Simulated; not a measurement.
An input:

Input:
```yaml
crystal:
  lattice:
    - [3.857050119, 0.0, 0.0]
    - [0.0, 3.857050119, 0.0]
    - [0.0, 0.0, 3.857050119]
  atoms:
    - { symbol: Os, position: [0.0, 0.5, 0.5] }
    - { symbol: Os, position: [0.5, 0.5, 0.0] }
    - { symbol: Os, position: [0.5, 0.0, 0.5] }
    - { symbol: Ir, position: [0.0, 0.0, 0.0] }
kpoints:
  mp_grid: { grid: [8, 8, 8] }
  band_path:
    path:
      - [[0.0, 0.0, 0.0], [0.0, 0.5, 0.0], [0.5, 0.5, 0.0], [0.0, 0.0, 0.0], [0.5, 0.5, 0.5], [0.0, 0.5, 0.0]]  # Γ-X-M-Γ-R-X
      - [[0.5, 0.5, 0.5], [0.5, 0.5, 0.0]]  # R-M
    npoints: 12
basis: { ecutwfc: 600, xc_grid: 2 }
hamiltonian:
  xc: pbe
  pseudopotentials: { paw: { folder: ./paw }, kind: paw_fr }
magnetization: { noncollinear: true, spin_orbit: true }
scf:
  n_extra_bands: 13
  convergence: { dr2_threshold: 0.0000000001 }
  occupations: { method: gaussian, width: 0.05 }
output: { eigenvalues: true }
```

Question: How many symmetry operations and irreducible k-points will the run report?

Answer: 48 operations, 35 of 512 k-points.

Question: With a cutoff of 600 eV, how many plane waves at Γ?

Answer: 1935.

It took very roughly 2.7 core-minutes on shared server cores.

Space group Pm-3m (Cu3Au type). The start of the workflow was typed in or built on a structure type; neither database checked (COD, Materials Project) lists it. Its standing as an ambient phase is unchecked. Symmetry was held in the PBE relaxation; its stability against distortions is not shown here. No spin polarisation was allowed.

Potentials: the earlier of the program's two PAW sets.

The program is a plane-wave DFT code.
